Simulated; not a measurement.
Problem. Monolayer Ge (buckled pentagonal (penta-graphene)-type, P-42_1m in the vacuum cell, 6 atoms) is relaxed with DFT-PBE with PAW potentials. What in-plane lattice and thickness result?

Solution. a = 5.651 Å; 2.60 Å between the outermost nuclei.

Electronic character: metallic. Work function: 4.56 eV. Gap with spin–orbit coupling: none.

The layer was typed in or built on a layer type; whether it exists free-standing was not checked. The PBE relaxation kept the symmetry of its start; its stability against distortions is not shown here. Spin–orbit coupling is left out wherever it is not named.

Potentials: the later of the program's two PAW sets.
